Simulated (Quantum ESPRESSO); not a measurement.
# Quadrupole interaction in LaAlH6 (changed cell)

```xyz
8
Lattice="3.2743 1.8904 2.0762 -3.2743 1.8904 2.0762 0.0000 -3.7808 2.0762" Properties=species:S:1:pos:R:3 pbc="T T T"
La     0.0000     0.0000     3.1142
Al     0.0000     0.0000     0.0000
H      2.1135     1.2202     3.1726
H     -2.1135    -1.2202     3.0559
H     -2.1135     1.2202     3.1726
H      2.1135    -1.2202     3.0559
H      0.0000    -2.4404     3.1726
H      0.0000     2.4404     3.0559
```
The cell was made here from a computed Materials Project entry: strained by -1 % along the unique axis and by +0.5 % across it, atoms relaxed (PBE without dispersion, pw.x of a modified build of Quantum ESPRESSO, symmetry kept). The parent is LaAlH6 in R-3m; whether this form has been observed was not checked. Stability against distortions was not tested. The run has no spin polarisation.

Principal values are ordered |Vxx| ≤ |Vyy| ≤ |Vzz|, η = (Vxx − Vyy)/Vzz, and C_Q = eQVzz/h is given by its size. Cores are frozen. Against all-electron runs on small test molecules, this scheme's |Vzz| missed by −7 % on Al, −3 to +1 % on H. La had no test against all-electron runs. Spin–orbit coupling is left out, a limit on La.

Quadrupole moments taken as inputs (sizes, barn, from the tables of PySCF and pymatgen): ¹³⁹La 0.2, ²⁷Al 0.1466, ²H 0.00286.

Problem. What do the calculations give at each independent site (field gradients by a PBE PAW density (pw.x of Quantum ESPRESSO, JTH datasets) with the all-electron reconstruction of Petrilli and co-workers, 30 Ha, k-mesh 5×5×5 through Γ)?

Solution. 
```json
[
 {"site": "La (atom 1)", "site symmetry": "-3m", "Vzz (10²¹ V/m²)": "-2.08", "η_Q": "0.00", "∣C_Q∣ (MHz)": "10.0 (¹³⁹La)"},
 {"site": "Al (atom 2)", "site symmetry": "-3m", "Vzz (10²¹ V/m²)": "-2.08", "η_Q": "0.00", "∣C_Q∣ (MHz)": "7.37 (²⁷Al)"},
 {"site": "H (atoms 3, 4, 5, 6, 7, 8)", "site symmetry": "m", "Vzz (10²¹ V/m²)": "0.65", "η_Q": "0.70", "∣C_Q∣ (MHz)": "0.045 (²H)"}
]
```
